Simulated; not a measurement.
Rh:
```
Rh
1.0
    2.66996     0.00000     0.00000
   -1.33498     2.31225     0.00000
    0.00000     0.00000     4.29902
Rh
2
Direct
  0.66667   0.33333   0.75000
  0.33333   0.66667   0.25000
```

Relaxed with LDA. Special points in fractions of this cell's reciprocal vectors: Γ (0.000, 0.000, 0.000); M (0.500, 0.000, 0.000); K (0.333, 0.333, 0.000); L (0.500, 0.000, 0.500); H (0.333, 0.333, 0.500).

Question: List the band energies nearest the Fermi level at these points for LDA in a plane-wave PAW code.

Answer: In eV from the Fermi level; about four levels below and three above (degenerate sets whole), none deeper than 8.9 eV; … stands for higher levels left out; points with the same levels are listed once.

| k | below | above |
|---|---|---|
| Γ | -2.68 -2.68 -2.08 -2.08 | 0.13 0.13 … |
| M | -3.56 -2.88 -2.39 -2.34 | 0.43 0.69 0.77 |
| K | -3.52 -3.52 -1.92 -0.09 -0.09 | 0.21 6.37 … |
| L | -1.82 -1.82 -0.37 -0.37 | 0.63 0.63 … |
| H | -3.34 -3.34 -2.00 -2.00 | 0.20 0.20 … |

Space group P6_3/mmc (hcp (Mg type)). The workflow started from a Materials Project entry (that database holds measured and hypothetical structures alike); the Crystallography Open Database copy checked does not list it. It is not the phase usual at ambient conditions (space group No. 225). The cell keeps a stress of up to 0.2 GPa. Symmetry was held in the LDA relaxation; its stability against distortions is not shown here. The run is not spin-polarised. Scalar-relativistic: spin–orbit coupling is off unless named, which matters more the heavier the elements.

Potentials: the later of the program's two PAW sets.
